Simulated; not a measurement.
According to the unnamed program at the r²SCAN level (PAW), BaZrO₃ in the nearly cubic perovskite structure (I4/mcm) relaxes to a = 5.945 Å, c = 8.412 Å. Ba has 12 nearest neighbours from 2.93 Å (cuboctahedral); Zr has 6 nearest neighbours from 2.10 Å (octahedral). Against the elements it lies at -3.57 eV/atom, with no fitted shifts.

It is gapped at this level: 3.74 eV (direct). The valence maximum and the conduction minimum both lie at Γ of this doubled cell, onto which the R point of the cubic cell folds. In the simple cubic cell the gap is indirect, from R to Γ. HSE06 on the same cell gives 4.70 eV. Gap from r²SCAN with spin–orbit coupling: 3.71 eV.

An equation-of-state fit gives a bulk modulus of 159 GPa. Perturbation theory gives ε∞ = 4.48 (xx = yy), 4.49 (zz). Letting the ions move raises it to ε0 = 53.1 (xx = yy), 52.8 (zz). Born charges are Ba +2.71, Zr +6.01, O -2.91 e. Without the LO–TO term the highest mode at Γ lies at 99.1 meV. Bader charges are Ba +1.58, Zr +2.64, O -1.41 e.

The cell lies within 0.15 Å of space group Pm-3m (cubic perovskite), so the lower symmetry may be a remainder of the relaxation. The cell was relaxed with r²SCAN under the symmetry of its start. The run is not spin-polarised. The references are the lowest solids computed at this level, not always the standard phases (solids in place of the gases). Spin–orbit coupling is left out wherever it is not named.

Potentials: the later of the program's two PAW sets.
